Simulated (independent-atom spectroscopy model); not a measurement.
Simulated without chemical shifts from Dirac-Slater cross sections, dipole angular factors and TPP-2M paths; analyser transmission is flat. The TPP-2M gap parameter is set to 0, which shortens the paths if the solid is an insulator. At this photon energy non-dipole terms are ignored and TPP-2M is extrapolated. Listed are full shells bound by more than 14 eV, with kinetic energy above 150 eV and area above 1 % of the strongest (a doublet is listed only if both partners pass the cuts on binding and kinetic energy, and then whole if its stronger partner passes 1 %); Auger lines and the 2s levels of N, O and F are left out, and shallow levels are bands in real solids. Conditions: photon energy 9251.7 eV, 54.7° between source and analyser; density 8.72 g/cm³.

Q: Which composition gives this spectrum?

| binding energy (eV) | relative intensity |
| --- | --- |
| 47.3 | 3.4 |
| 50.5 | 1.9 |
| 81.4 | 3.9 |
| 102.5 | 1.8 |
| 105.3 | 1.4 |
| 120.8 | 3.6 |
| 124.9 | 2.0 |
| 180.1 | 6.6 |
| 196.0 | 6.3 |
| 205.8 | 3.7 |
| 274.7 | 4.8 |
| 307.2 | 3.5 |
| 311.9 | 2.5 |
| 496.5 | 20.6 |
| 521.3 | 11.8 |
| 628.1 | 19.9 |
| 836.0 | 9.0 |
| 853.0 | 6.6 |
| 1128.0 | 27.4 |
| 1209.0 | 16.0 |
| 1217.0 | 23.8 |
| 1248.1 | 13.1 |
| 1362.0 | 18.2 |
| 1414.6 | 38.6 |
| 3004.0 | 100.0 |
| 3146.0 | 56.6 |
| 3412.0 | 76.8 |
| 5483.0 | 91.4 |
| 5891.0 | 49.5 |
| 6266.0 | 37.0 |

In this model the signal per atom, relative to the largest, is 0.547 for the peak at 3004.0, 1.00 for the peak at 5483.0, 0.211 for the peak at 1414.6.

A. La₃Ge₂Rh₂
B. LaGe₂Rh₂
C. LaGe₃Rh
D. LaGe₂Rh

A: B. Assignments: 47.3 Rh 4p3/2, 50.5 Rh 4p1/2, 81.4 Rh 4s, 102.5 La 4d5/2, 105.3 La 4d3/2, 120.8 Ge 3p3/2, 124.9 Ge 3p1/2, 180.1 Ge 3s, 196.0 La 4p3/2, 205.8 La 4p1/2, 274.7 La 4s, 307.2 Rh 3d5/2, 311.9 Rh 3d3/2, 496.5 Rh 3p3/2, 521.3 Rh 3p1/2, 628.1 Rh 3s, 836.0 La 3d5/2, 853.0 La 3d3/2, 1128.0 La 3p3/2, 1209.0 La 3p1/2, 1217.0 Ge 2p3/2, 1248.1 Ge 2p1/2, 1362.0 La 3s, 1414.6 Ge 2s, 3004.0 Rh 2p3/2, 3146.0 Rh 2p1/2, 3412.0 Rh 2s, 5483.0 La 2p3/2, 5891.0 La 2p1/2, 6266.0 La 2s. Intensity over signal per atom gives Rh 100.0/0.547 ≈ 180, La 91.4/1.00 ≈ 91, Ge 38.6/0.211 ≈ 180, in the ratio 2 : 1 : 2.
